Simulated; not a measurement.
## SiS₂: computed property card

SiS2:
```yaml
crystal:
  lattice:
    - [-2.77094, 4.82388, 2.76145]
    - [2.77094, -4.82388, 2.76145]
    - [2.77094, 4.82388, -2.76145]
  atoms:
    - { symbol: S, position: [0.88257, 0.79015, 0.67273] }
    - { symbol: S, position: [0.38257, 0.70985, 0.09242] }
    - { symbol: S, position: [0.61743, 0.29015, 0.90758] }
    - { symbol: S, position: [0.11743, 0.20985, 0.32727] }
    - { symbol: Si, position: [0.75000, 0.75000, 0.00000] }
    - { symbol: Si, position: [0.25000, 0.25000, 0.00000] }
```

Space group Ibam (No. 72); conventional cell a = 5.5419 Å, b = 9.6478 Å, c = 5.5229 Å, α = 90.00°, β = 90.00°, γ = 90.00°.

Method: r²SCAN+D4 in a plane-wave PAW code. The cell and atoms are relaxed at this level. Other levels are named where they apply.

**Cell and energy**

```yaml
volume_per_atom: 24.61 Å³
density: 2.07 g/cm³
Formation energy from the elements (no fitted shifts): -755 meV/atom
```

**Electronic structure**

```yaml
band_gap: 3.16 eV (indirect)
valence_band_maximum: on the Σ0–Γ line, 18 % of the way from Σ0 (k = 0.271, -0.271, -0.276 in fractions of the reciprocal vectors)
conduction_band_minimum: on the G0–X line, 44 % of the way from G0 (k = 0.406, 0.406, -0.406 in fractions of the reciprocal vectors) (2 equivalent valleys)
smallest_direct_gap_on_the_standard_path: 3.51 eV
electron_effective_mass: 0.71, 0.98, 0.98 mₑ (principal values)
hole_effective_mass: 1.1, 1.3, 4.0 mₑ (principal values)
HSE06 gap on the r²SCAN+D4 cell: 3.87 eV
```

**Mechanics**

```yaml
Bulk modulus (Birch–Murnaghan fit): 111 kbar
Pressure derivative B′: 9.1
```

**Charges**

```yaml
bader_charges: S -1.36, Si +2.72 e
```

The cell was relaxed with r²SCAN+D4 under the symmetry of its start. The references are the lowest solids computed at this level, not always the standard phases.

Potentials: the later of the program's two PAW sets.
